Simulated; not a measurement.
Ti3Ag: reading a single point

```
CELL_PARAMETERS angstrom
4.18032 0.00000 0.00000
0.00000 4.18032 0.00000
0.00000 0.00000 3.94370
ATOMIC_POSITIONS crystal
Ti 0.00000 0.50000 0.50000
Ti 0.50000 0.00000 0.50000
Ag 0.00000 0.00000 0.00000
Ti 0.50000 0.50000 0.00000
```

Level: PBE, no spin polarisation; 420 eV; 6×6×7 Γ-centred mesh; methfessel-paxton occupations (width 0.0434 eV); the program, fixed geometry.

**Contacts.** Ti–Ti at 2.87 Å: least valence density 0.19 e/Å³ and ELF 0.23 there. Ti–Ag at 2.87 Å: least valence density 0.21 e/Å³ and ELF 0.20 there. Both are smooth PAW fields, read partly inside the augmentation spheres.
**Stress.** The pressure is -0.4 GPa (compression positive), so with the atoms held at these fractions the cell is close to zero pressure. The principal stresses -1.1, -1.1, 0.8 GPa differ, so its shape would change too.
**Electronic structure.** It is a metal, with about 7.3 states/eV a cell as the mean within 0.25 eV of the Fermi level, mostly Ti d (84 %).
**Formation energy.** 0.09 eV an atom against the elements' usual phases (free molecules for gases, crystals otherwise, with no correction for O₂ or N₂), so at this geometry it isn't bound against them. Relaxing would lower it.
**Charges.** Bader charges in e: Ti +0.51 to +0.63, Ag -1.77. In the mean Ti gives up most and Ag takes most.

Origin: a database entry at a rescaled volume. Caveats: many states at the Fermi level without spin polarisation, so a magnetic state may lie lower.

Timing: the run behind this (4 atoms in its input) took 29 s of wall time on one thread (processor not recorded). The program was a development build.
